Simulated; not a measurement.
The relaxed structure here is a generated cell of Fe: the first start was made by placing the elements on the sites of a structure type, and the end was not matched to a known phase here, so it may be hypothetical. Known forms of Fe include space group No. 229.

A relaxed structure of Fe. All values below come from PBE (plane waves to 420 eV, PAW, scalar-relativistic).

```cif
data_Fe2
_chemical_formula_sum 'Fe2'
_space_group_name_H-M_alt 'P 1'
_space_group_IT_number 1
_cell_length_a 3.46291
_cell_length_b 3.46291
_cell_length_c 3.46291
_cell_angle_alpha 97.159
_cell_angle_beta 97.159
_cell_angle_gamma 138.654
loop_
_space_group_symop_operation_xyz
  'x, y, z'
loop_
_atom_site_label
_atom_site_type_symbol
_atom_site_fract_x
_atom_site_fract_y
_atom_site_fract_z
_atom_site_occupancy
Fe1 Fe 0.75000 0.25000 0.50000 1
Fe2 Fe 0.00000 0.00000 0.00000 1
```

Determine the symmetry and give the standard cell with its independent sites.

Space group I4₁/amd, origin choice 1 (No. 141); a = b = 4.582 Å, c = 2.445 Å, α = β = γ = 90.00°

```json
[
 {"atom": "Fe", "site": "4a", "symmetry": "-4m2", "x": "0.0000", "y": "0.0000", "z": "0.0000"}
]
```

This is the AFLOW prototype A_tI4_141_a (A5, as in Sn).

Give the shortest distances between elements (the closest pairs, up to four, under 3.6 Å).

Fe–Fe 2.37 Å.

```yaml
volume_per_atom: 12.83 Å³
band_gap: zero (metallic)
Density of states at the Fermi level: about 1.1 states/eV/atom (0.05 eV Fermi–Dirac broadening, 21×21×21 k-mesh)
magnetic_moment: net 2.51 μB/atom, ferromagnetic
```

Spin state reached: ferromagnetic (net 2.51 μB/atom), from parallel starting moments; other spin orders were not run from this start.

The run could not lose the symmetry of its start, so the end can be a saddle point.

All atoms sit on sites fixed by symmetry, so only the cell could relax.
